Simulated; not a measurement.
**CuF₂ single point**

input.yaml

```yaml
crystal:
  lattice:
    - [4.86588642, 0.0, 0.0]
    - [0.0, 4.86588642, 0.0]
    - [0.0, 0.0, 3.3053242]
  atoms:
    - { symbol: Cu, position: [0.0, 0.0, 0.0] }
    - { symbol: Cu, position: [0.5, 0.5, 0.5] }
    - { symbol: F, position: [0.3053, 0.3053, 0.0] }
    - { symbol: F, position: [0.1947, 0.8053, 0.5] }
    - { symbol: F, position: [0.6947, 0.6947, 0.0] }
    - { symbol: F, position: [0.8053, 0.1947, 0.5] }
  symmetry: { tolerance: 0.0003 }
kpoints:
  mp_grid: { grid: [7, 7, 10], shift: [0, 0, 0] }
  band_path:
    path:
      - [0.0, 0.0, 0.0]
      - [0.0, 0.5, 0.0]
      - [0.5, 0.5, 0.0]
      - [0.0, 0.0, 0.0]
      - [0.0, 0.0, 0.5]
      - [0.0, 0.5, 0.5]
      - [0.5, 0.5, 0.5]
      - [0.0, 0.0, 0.5]
      - [0.0, 0.5, 0.0]
      - [0.0, 0.5, 0.5]
      - [0.5, 0.5, 0.0]
    npoints: 6
magnetization:
  spin_polarized: false
scf:
  occupations: { method: fermi_dirac }
  lower_state_search: "off"
  max_iter: 200
hamiltonian:
  pseudopotentials: { kind: paw }
  xc: r2scan
basis:
  ecutwfc: 500
  fft_grid_basis: typed
output:
  forces: true
  stress: true
  eigenvalues: true
  bader: true
  populations: true
  elf: true
  write_potential: true
  volumetric_format: npy
  dos:
    e_range: [-12, 8]
    de: 0.05
    projected: { site_lists: { Cu: [Cu], F: [F] } }
checkpoint:
  read: saved_state
```

The saved state is an earlier solution for the same cell, perhaps on another mesh. 

Excerpt of what it printed:

```
Pseudopotentials: kind: paw
Pseudopotential: Cu, paw, valence charge 19, recommended cutoff 500 eV (meta_gga), Cu.paw
Pseudopotential: F, paw, valence charge 7, recommended cutoff 500 eV (meta_gga), F.paw
Functional definition: r2SCAN
  exchange = r2scan_x(k0 = k0, k1 = k1, a1 = a1)
  correlation = r2scan_c
Crystal: 6 atoms, lattice volume = 78.260 Å³
Basis set: ecut = 500 eV, 1949 PW (Γ), exchange–correlation on 144×144×100 points (64 copies of the dense FFT grid, shifted against one another)
Bands: 40, of which v1, the nominal top of the filled ones, is band 33 counted from 1 (32 counted from 0)
Symmetry: 16 space group operations
Space group: P42/mnm (ITA 136), of the structure as read, at distance tolerance 1.3e-3 Å
k-points: 60 of 490
Initial density: read from a saved state, or passed on in memory by an earlier SCF of this step, an earlier step, the calling program or the single point that the run made first
Functional: x = r2scan, c = r2scan; τ floored in thin density (d = 2e-4 eV/Å³)
Free energy (F): -16499.4753 eV
Harris-Foulkes:  -16499.4753 eV  (|F-HF|=1.89e-9)
Internal energy: -16499.2461 eV  (E = F + TS)
E sigma→0 (E₀):  -16499.3607 eV
Entropy (-TS):   -0.2292 eV (-38.198 meV/atom)
Fermi energy:    3.8820 eV
--- Forces (eV/Å), atoms counted from 1 ---
  atom   1  Cu     0.0000     0.0000     0.0000
  atom   2  Cu     0.0000     0.0000     0.0000
  atom   3  F     -0.0285    -0.0285     0.0000
  atom   4  F      0.0285    -0.0285     0.0000
  atom   5  F      0.0285     0.0285     0.0000
  atom   6  F     -0.0285     0.0285     0.0000
--- Stress (GPa, compression-positive) ---
      -12.7296       0.0000       0.0000
        0.0000     -12.7296       0.0000
        0.0000       0.0000     -16.0074
  P = ⅓ Tr σ = -13.8222 GPa (-138.222 kbar)
--- Löwdin populations: 6 sites ---
  site symbol       q [e]
     0     Cu     17.6533
     1     Cu     17.6533
     2      F      7.6083
     3      F      7.6083
     4      F      7.6083
     5      F      7.6083
  spilling = 0.0039 (of n_electrons = 66.0000)
--- Bader charges: 6 sites ---
  site symbol  charge [e]  shift [e]
     0     Cu      1.3694     0.0019
     1     Cu      1.3694     0.0019
     2      F     -0.6847     0.0009
     3      F     -0.6847     0.0009
     4      F     -0.6847     0.0009
     5      F     -0.6847     0.0009
```

Origin: a known structure type with other elements, at an estimated volume, so it need not be a known compound. Caveats: many states at the Fermi level without spin polarisation, so a magnetic state may lie lower.

The run behind this (6 atoms in its input) needed 45 s on one thread (processor not recorded). The program was a development build.
